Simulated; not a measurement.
Input:

Al₂ZnO₄:
```cif
data_Al16O32Zn8
_chemical_formula_sum 'Zn8 Al16 O32'
_space_group_name_H-M_alt 'Fd-3m :1'
_space_group_IT_number 227
_space_group_name_Hall 'F 4d 2 3 -1d'
_cell_length_a 8.09059
_cell_length_b 8.09059
_cell_length_c 8.09059
_cell_angle_alpha 90.000
_cell_angle_beta 90.000
_cell_angle_gamma 90.000
loop_
_atom_site_label
_atom_site_type_symbol
_atom_site_symmetry_multiplicity
_atom_site_Wyckoff_symbol
_atom_site_fract_x
_atom_site_fract_y
_atom_site_fract_z
_atom_site_occupancy
Zn1 Zn 8 b 0.50000 0.50000 0.50000 1
Al1 Al 16 c 0.12500 0.12500 0.12500 1
O1 O 32 e 0.36110 0.36110 0.36110 1
```
(The calculation used a cell of 14 atoms; values per cell refer to that cell.)

This is the PBEsol-relaxed structure.

All from plane-wave PAW PBEsol, unless another level is named. Predict the band gap.

3.98 eV (smallest direct gap 3.98 eV).

Next, the hole effective mass?

0.57, 1.8, 12 mₑ (principal values).

And the valence-band maximum?

on the K–Γ line, 82 % of the way from K.

Predict the conduction-band minimum.

at Γ.

Predict the weight of the valence-edge state by species (Voronoi cells).

O 79 %, Zn 18 %, Al 3 %.

The PBEsol relaxation kept the symmetry of its start; of distortions, only those at the zone centre were tested.

Potentials: the later of the program's two PAW sets.
